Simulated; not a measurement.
MgSnO₃ (cubic perovskite, Pm-3m), a = b = c = 3.9507 Å, α = β = γ = 90.00°.

This is the LDA-relaxed structure.

**Question.** All from LDA in a plane-wave PAW code, unless another level is named. Predict the smallest direct gap on the standard path.

**Answer.** 2.22 eV.

**Question.** Predict the band gap.

**Answer.** 1.06 eV (indirect).

**Question.** Predict the electron effective mass.

**Answer.** 0.25 mₑ (isotropic).

**Question.** Give the conduction-band minimum.

**Answer.** at Γ.

A made-up cell: these elements were put on the sites of a structure type; neither database checked (COD, Materials Project) lists it. Its standing as an ambient phase is unchecked. The cell was relaxed with LDA under the symmetry of its start. At this level the phase is dynamically unstable (imaginary phonons). Spin–orbit coupling is left out wherever it is not named.

Potentials: the earlier of the program's two PAW sets. The files were generated under PBE; for other functionals the program regenerates the frozen cores, and for LDA and PBEsol the local potential too.
